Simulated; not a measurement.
Phonons of MgS (rock salt) at Γ, L = (0.5, 0.0, 0.0), X = (0.5, 0.5, 0.0).

MgS (rock salt)

```yaml
crystal:
  lattice:
    - [0.00000, 2.59105, 2.59105]
    - [2.59105, 0.00000, 2.59105]
    - [2.59105, 2.59105, 0.00000]
  atoms:
    - { symbol: Mg, position: [0.00000, 0.00000, 0.00000] }
    - { symbol: S, position: [0.50000, 0.50000, 0.50000] }
```

The numbers are results of PBEsol (plane waves to 420 eV, PAW, scalar-relativistic), not measurements. Harmonic phonons by density-functional perturbation theory on a 10×10×10 k mesh, in cm⁻¹; i marks imaginary ones, q is in fractions of the reciprocal vectors of the cell shown, and the three acoustic modes at Γ are left out. The non-analytic (LO-TO) term is not included, so polar modes at Γ have their transverse values. MgS was relaxed with its symmetry unable to fall. The relaxation of MgS began in P3_121 and ended in this group.

```csv
q,wavenumbers (cm⁻¹)
Γ,243 (×3)
"L = (0.5, 0.0, 0.0)","180 (×2), 204 (×2), 293, 362"
"X = (0.5, 0.5, 0.0)","124 (×2), 182, 269 (×2), 304"
```

The structure shows no imaginary mode at these points (lowest 124 cm⁻¹ at X = (0.5, 0.5, 0.0)); other wave vectors were not tested.

Highest mode in the table: 362 cm⁻¹ at L = (0.5, 0.0, 0.0). With the LO-TO term, the longitudinal optical mode near Γ would rise well above 243 cm⁻¹ and could be the highest instead.
